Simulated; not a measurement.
Hf2Te: balancing the decomposition

Method: DFT PBE, scalar-relativistic, plane waves, PAW. All cells share a 420 eV cutoff and Γ-centred k meshes spaced at most about 0.3 Å⁻¹ (about 0.25 or finer for metals, 2π included). No spin polarisation.

The zero of energy is the elements' standard structures at the same level; no fitted shifts are applied.

These are static total energies at zero pressure. Spin–orbit coupling, which can matter for Hf and Te, is left out. The reference form of Te is held partly by dispersion forces, which this level lacks.

A trial structure of Hf2Te (reached from: YbHg2 type (P-3m1); relaxed: space group P-3m1 (No. 164), a = 5.050 Å, c = 3.151 Å) has a formation energy of 0.038 eV/atom. At its composition the lowest mixture among the elements and 7 reference phases computed alike (others may be missing) consists of these:

```
          phase             source  ΔE_f (eV/atom)
     Hf (solid)            element          -0.001
Hf3Te2 (I4/mmm)  Materials Project          -0.601
```

The lowest database cell of Hf (-0.001) lies slightly below the reference, hence the non-zero entry.

Q: Write the balanced decomposition and find its energy per atom, per formula unit and per mole of formula units.

A: Balancing Hf and Te gives 2 Hf2Te → Hf + Hf3Te2. The left side holds 6 atoms, and the products take 1/6 (Hf) and 5/6 (Hf3Te2) of them. The mixture therefore lies at 1/6 × (-0.001) + 5/6 × (-0.601) = -0.501 eV/atom. The reaction energy is -0.501 − (0.038) = -0.539 eV/atom. Times 3 atoms that is -1.617 eV per Hf2Te, and times 96.485 it is -156 kJ per mole of Hf2Te. Decomposition is downhill, so the trial structure is unstable against this mixture.
